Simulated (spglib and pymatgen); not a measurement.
```cif
data_Pb4S4
_chemical_formula_sum 'Pb4 S4'
_space_group_name_H-M_alt 'Pnma'
_space_group_IT_number 62
_space_group_name_Hall '-P 2ac 2n'
_cell_length_a 12.02784
_cell_length_b 4.22497
_cell_length_c 4.27502
_cell_angle_alpha 90.000
_cell_angle_beta 90.000
_cell_angle_gamma 90.000
loop_
_space_group_symop_operation_xyz
  'x, y, z'
  '-x, -y, -z'
  '-x+1/2, -y, z+1/2'
  'x+1/2, y, -z+1/2'
  'x+1/2, -y+1/2, -z+1/2'
  '-x+1/2, y+1/2, z+1/2'
  '-x, y+1/2, -z'
  'x, -y+1/2, z'
loop_
_atom_site_label
_atom_site_type_symbol
_atom_site_symmetry_multiplicity
_atom_site_Wyckoff_symbol
_atom_site_fract_x
_atom_site_fract_y
_atom_site_fract_z
_atom_site_occupancy
Pb1 Pb 4 c 0.37135 0.25000 0.33510 1
S1 S 4 c 0.14360 0.25000 0.39209 1
```

Q: List the strongest reflections for Mo Kα radiation (λ = 0.71073 Å).

A: Simulated powder pattern, Mo Kα, λ = 0.71073 Å (kinematic, ideal powder, no thermal factors, no anomalous dispersion; the 30 strongest lines at most, above 1 %, up to 2θ = 45°):

| 2θ (°) | d (Å) | I/Imax (%) | hkl |
|---|---|---|---|
| 10.12 | 4.028 | 15 | (101) |
| 11.71 | 3.484 | 84 | (201) |
| 11.80 | 3.457 | 100 | (210) |
| 13.57 | 3.007 | 68 | (400) |
| 13.58 | 3.005 | 96 | (011) |
| 14.00 | 2.915 | 42 | (111) |
| 17.00 | 2.405 | 18 | (311) |
| 19.25 | 2.126 | 77 | (411) |
| 19.37 | 2.112 | 28 | (020) |
| 19.44 | 2.105 | 24 | (102) |
| 21.72 | 1.886 | 13 | (302) |
| 21.75 | 1.884 | 17 | (112) |
| 21.82 | 1.878 | 16 | (511) |
| 22.54 | 1.818 | 15 | (212) |
| 22.58 | 1.815 | 17 | (601) |
| 22.63 | 1.811 | 22 | (610) |
| 22.69 | 1.806 | 33 | (221) |
| 23.73 | 1.729 | 31 | (420) |
| 23.81 | 1.722 | 14 | (312) |
| 25.70 | 1.598 | 13 | (502) |
| 27.58 | 1.491 | 18 | (122) |
| 29.26 | 1.407 | 11 | (322) |
| 29.92 | 1.377 | 15 | (621) |
| 30.65 | 1.345 | 19 | (811) |
| 30.71 | 1.342 | 14 | (113) |
| 30.81 | 1.338 | 10 | (031) |
| 32.38 | 1.274 | 13 | (522) |
| 33.81 | 1.222 | 15 | (431) |
| 35.13 | 1.177 | 11 | (513)+(821) |
| 36.55 | 1.133 | 12 | (323)+(902) |

Structure: Materials Project mp-1078500, relaxed with DFT. (spglib and pymatgen; tolerance 0.01 Å.)
